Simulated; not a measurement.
Two inputs for InP with Zn replacing In

Cell: a supercell of InP (zinc blende type, F-43m) built from a structure deposited in the COD (the entry's cell lengths or inner coordinates differ somewhat from later room-temperature determinations), with all atoms left at the host's positions.

Space group F-43m (No. 216); a = 17.5830 Å.

| site | Wyckoff | site symmetry | x | y | z |
| --- | --- | --- | --- | --- | --- |
| Zn | 4a | -43m | 0.0000 | 0.0000 | 0.0000 |
| In2 | 48h | ..m | 0.1667 | 0.0000 | 0.1667 |
| In5 | 16e | .3m | 0.3333 | 0.8333 | 0.1667 |
| In9 | 16e | .3m | 0.6667 | 0.6667 | 0.3333 |
| In15 | 24f | 2.mm | 0.5000 | 0.6667 | 0.5000 |
| P28 | 16e | .3m | 0.0833 | 0.9167 | 0.0833 |
| P29 | 24g | 2.mm | 0.2500 | 0.9167 | 0.2500 |
| P33 | 48h | ..m | 0.5833 | 0.7500 | 0.4167 |
| P41 | 16e | .3m | 0.4167 | 0.5833 | 0.4167 |
| P54 | 4c | -43m | 0.7500 | 0.2500 | 0.7500 |

One atom of each set is listed; the run and its k-mesh use a cell of 54 atoms with edges of 12.43, 12.43, 12.43 Å.

Reference run. All values are calculated (DFT, PBE, plane waves and PAW, scalar-relativistic, collinear spin, 420 eV cutoff, Γ-centred 2×2×2 k-points, Fermi–Dirac smearing 0.01 eV), not measured. Start moments as typed (μB): 1 on each Zn, none on the rest.

(1) The input is changed as follows: `kpoints.mp_grid.grid`: [2, 2, 2] → [1, 1, 1]; `scf.max_iter`: not typed → 80. What happens to V_zz (10²¹ V/m²) and η?

Answers

(1) 

```
site  V_zz reference  η reference  V_zz changed  η changed
  Zn            0.00            –          0.00          –
 In2           -1.55         0.14         -1.94       0.10
 In5            0.14         0.00          0.18       0.00
 In9            0.21         0.00          0.17       0.00
In15           -0.16         0.70         -0.24       0.56
 P28           -1.88         0.00         -2.19       0.00
 P29           -0.26         0.34         -0.22       0.54
 P33            0.16         0.06          0.22       0.25
 P41           0.024         0.00        <0.005          –
```

The largest change of V_zz is on In2, from -1.55 to -1.94. Where |V_zz| stays above 0.1, η moves most on P29, from 0.34 to 0.54. Other sites without a gradient aren't listed. The absolute magnetisation of the cell goes from 0.0 to 1.0 μB. SCF iterations: 16 and 13. New warnings: stability check not made. The changed input holds the Γ point alone as its k-mesh, so its numbers aren't properties of the crystal.

On the reference run: The defect repeats with the cell of 54 atoms, so it feels its images: sites between two images don't show the values beside a lone defect, and zeros or small values of η there can come from the images' arrangement. The defect cell has no gap above 0.1 eV on its mesh, so the values can hang on the smearing and the k-mesh. Without spin–orbit coupling (the program notes it for In) the gradients can shift by some per cent, and by up to a factor of two, as the program warns. The start moments die out, and the run ends without spin. The neighbours have not yet relaxed around the defect (largest force 0.92 eV/Å), so a real crystal will differ.

Of two timed runs behind this (inputs of 54 atoms), the shorter took 38 s of wall time and the longer 2.1 min, on 4 threads of Arm Neoverse V1. Launch command: `dft run input.yaml --threads 4 --pin off --max-ram 10240MiB --backend cpu --events-out ev --progress --plain --runs-dir out`. The machines were shared, and the program was a development build.
